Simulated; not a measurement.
**CsPbF3 (cubic perovskite): scan of one atom of the cell**

CsPbF$_{3}$ (cubic perovskite)

```yaml
crystal:
  lattice:
    - [4.83343, 0.00000, 0.00000]
    - [0.00000, 4.83343, 0.00000]
    - [0.00000, 0.00000, 4.83343]
  atoms:
    - { symbol: Cs, position: [0.50000, 0.50000, 0.50000] }
    - { symbol: Pb, position: [0.00000, 0.00000, 0.00000] }
    - { symbol: F, position: [0.00000, 0.50000, 0.00000] }
    - { symbol: F, position: [0.50000, 0.00000, 0.00000] }
    - { symbol: F, position: [0.00000, 0.00000, 0.50000] }
```

Scan: atom 1 (Cs, nearest neighbour F at 3.418 Å; its periodic images, 4.8 Å or more away, move with it) is displaced along Cartesian z, direction (0.000, 0.000, 1.000) in Cartesian axes, by s. The other atoms stay.

All values below come from r2SCAN (plane waves to 500 eV, PAW, scalar-relativistic). k mesh 6×6×6 (Γ-centred), Fermi-Dirac smearing 0.05 eV. The energy includes the smearing's −TS. Stress and pressure are positive under compression. F∥ is the force on the atom along that direction. CsPbF3 was relaxed with its symmetry unable to fall. Spin-orbit coupling is left out, though Pb is heavy. The zero of ΔE is the undisplaced structure.

| s (Å) | ΔE (meV/cell) | F∥ (eV/Å) | P (GPa) |
|---|---|---|---|
| -0.340 | 39.0 | 0.245 | 0.37 |
| -0.272 | 24.3 | 0.187 | 0.23 |
| -0.204 | 13.4 | 0.135 | 0.13 |
| -0.136 | 5.9 | 0.087 | 0.06 |
| -0.068 | 1.5 | 0.043 | 0.01 |
| 0.000 | 0.0 | 0.000 | 0.00 |
| 0.068 | 1.5 | -0.043 | 0.01 |
| 0.136 | 5.9 | -0.087 | 0.06 |
| 0.204 | 13.4 | -0.135 | 0.13 |
| 0.272 | 24.3 | -0.187 | 0.23 |
| 0.340 | 39.0 | -0.245 | 0.37 |

Derived quantities:

The energy at s = 0.340 Å comes out as 39.0 meV/cell. The force along the line at s = -0.340 Å is 0.245 eV/Å and the force constant k = d²E/ds² at s = 0 (finite differences) comes out as 0.63 eV/Å². Symmetry of the curve: even: the same for both signs. Shape of the curve: a single well with its minimum at or next to zero displacement. Harmonic estimate at the end of the scan: ½ks² = 36.3 meV/cell against the computed 39.0 meV/cell, so the well is stiffer than harmonic there.

(A displaced cell: forces are minus the slopes of the energy, force constants its curvatures, and phonons follow from these.)
